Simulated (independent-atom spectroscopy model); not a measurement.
Simulated for a thin foil from relativistic binary-encounter-Bethe cross sections with tabulated yields, Coster-Kronig feeding and branching; no absorption or detector response. Only a fixed set of main lines is modelled (Kα, Kβ; from Sc Lℓ, Lη, Lα, Lβ1-4,6,15, Lγ1-3; from Gd Mα and Mβ, which are rough), and Siegbahn partners within 80 eV are merged at their weighted mean. Lines under 0.5 % are left out. Conditions: 80 keV beam, spectrum up to 10 keV.

Question: Every element of the compound shows at least one peak. Which elements are present, and in what ratio?

```csv
energy (keV),relative intensity
0.678,2.7
0.693,0.72
0.776,30.8
0.791,8.8
0.866,1.7
2.270,55.7
2.362,29.1
2.622,100.0
2.816,8.1
6.925,30.8
7.649,4.2
8.953,1.4
```

In this model the signal per atom, relative to the largest, is 0.554 for the peak at 6.925, 1.00 for the peak at 2.270, 0.599 for the peak at 2.622.

Answer: TlCoCl₃. Assignments: 0.678 Co Lℓ, 0.693 Co Lη, 0.776 Co Lα1,2, 0.791 Co Lβ1, 0.866 Co Lβ3,4, 2.270 Tl Mα1,2, 2.362 Tl Mβ, 2.622 Cl Kα1,2, 2.816 Cl Kβ1,3, 6.925 Co Kα1,2, 7.649 Co Kβ1,3, 8.953 Tl Lℓ. Intensity over signal per atom gives Co 30.8/0.554 ≈ 56, Tl 55.7/1.00 ≈ 56, Cl 100.0/0.599 ≈ 170, in the ratio 1 : 1 : 3.
